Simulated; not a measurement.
TiAl2 in space group Fddd (No. 70; Al on 16f, Ti on 8b), the unnamed program at the PBEsol level (PAW), all energies at zero smearing, with the estimated change up to a 700 eV cutoff added, with one set of potentials and settings (totals compare only within such a set). Cell of 6 atoms (4 Al, 2 Ti): -7047.013 eV.

```tsv
element	reference phase	E (eV/atom)
Al	Fm-3m, 1 atoms in the cell	-524.5512
Ti	P6/mmm, 3 atoms in the cell	-2473.9163
```

Formation energy per atom, worked out: (-7047.013 − 4×(-524.5512) − 2×(-2473.9163))/6 = -0.163 eV/atom (-16 kJ per mol of atoms), at 0 K, without zero-point energy or fitted corrections.

The start of the workflow was typed in or built on a structure type; neither database checked (COD, Materials Project) lists it. COD files the formula under space group No. 65. Its standing as an ambient phase is unchecked. The cell was relaxed with PBEsol under the symmetry of its start. At this level the phase is dynamically unstable (imaginary phonons). The run is not spin-polarised. The references are the lowest solids computed at this level, not always the standard phases.

Potentials: the earlier of the program's two PAW sets. The files were generated under PBE; for other functionals the program regenerates the frozen cores, and for LDA and PBEsol the local potential too.
